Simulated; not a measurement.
SnO₂:
```yaml
crystal:
  lattice:
    - [4.76854, 0.00000, 0.00000]
    - [0.00000, 4.76854, 0.00000]
    - [0.00000, 0.00000, 3.21139]
  atoms:
    - { symbol: Sn, position: [0.00000, 0.00000, 0.00000] }
    - { symbol: Sn, position: [0.50000, 0.50000, 0.50000] }
    - { symbol: O, position: [0.80630, 0.80630, 0.50000] }
    - { symbol: O, position: [0.19370, 0.19370, 0.50000] }
    - { symbol: O, position: [0.30630, 0.69370, 0.00000] }
    - { symbol: O, position: [0.69370, 0.30630, 0.00000] }
```

x, y and z are the axes in which the lattice vectors are written.

### Question
Give the high-frequency dielectric tensor and the Born effective charge tensors of the independent atoms from DFPT, PBEsol (plane waves, PAW).

### Answer

ε∞:
```
4.60  0.00  0.00
0.00  4.60  0.00
0.00  0.00  4.91
```
Z* of atom 1 (Sn), rows: field, columns: displacement, in e:
```
 4.13  -0.49   0.00
-0.49   4.13   0.00
 0.00   0.00   4.54
```
Z* of atom 3 (O), rows: field, columns: displacement, in e:
```
-2.07  -0.76   0.00
-0.76  -2.07   0.00
 0.00   0.00  -2.27
```

Space group P4_2/mnm (rutile). The PBEsol relaxation kept the symmetry of its start. Spin–orbit coupling is left out wherever it is not named.

Potentials: the earlier of the program's two PAW sets. The files were generated under PBE; for other functionals the program regenerates the frozen cores, and for LDA and PBEsol the local potential too.
